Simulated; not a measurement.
TiPbO$_{3}$:
```yaml
crystal:
  lattice:
    - [3.93556, 0.00000, 0.00000]
    - [0.00000, 3.93556, 0.00000]
    - [0.00000, 0.00000, 3.93556]
  atoms:
    - { symbol: Ti, position: [0.50000, 0.50000, 0.50000] }
    - { symbol: Pb, position: [0.00000, 0.00000, 0.00000] }
    - { symbol: O, position: [0.50000, 0.00000, 0.50000] }
    - { symbol: O, position: [0.00000, 0.50000, 0.50000] }
    - { symbol: O, position: [0.50000, 0.50000, 0.00000] }
```

x, y and z are the axes in which the lattice vectors are written.

Give the high-frequency dielectric tensor and the Born effective charge tensors of the independent atoms from DFPT, plane-wave PAW r²SCAN.


ε∞:
```
7.58  0.00  0.00
0.00  7.58  0.00
0.00  0.00  7.58
```
Z* of atom 1 (Ti), rows: field, columns: displacement, in e:
```
7.09  0.00  0.00
0.00  7.09  0.00
0.00  0.00  7.09
```
Z* of atom 2 (Pb), rows: field, columns: displacement, in e:
```
3.87  0.00  0.00
0.00  3.87  0.00
0.00  0.00  3.87
```
Z* of atom 3 (O), rows: field, columns: displacement, in e:
```
-2.57   0.00   0.00
 0.00  -5.81   0.00
 0.00   0.00  -2.57
```

Static charges for comparison (Bader): Ti1 +2.34, Pb2 +1.45, O3 -1.27 e. Born charges measure polarisation by displacement and can exceed these by far.

Space group Pm-3m (cubic perovskite). This is a known high-temperature phase of the composition, computed here at zero pressure and temperature. Symmetry was held in the r²SCAN relaxation. At this level the phase is dynamically unstable (imaginary phonons). No spin polarisation was allowed. Spin–orbit coupling is left out wherever it is not named.

Potentials: the earlier of the program's two PAW sets.
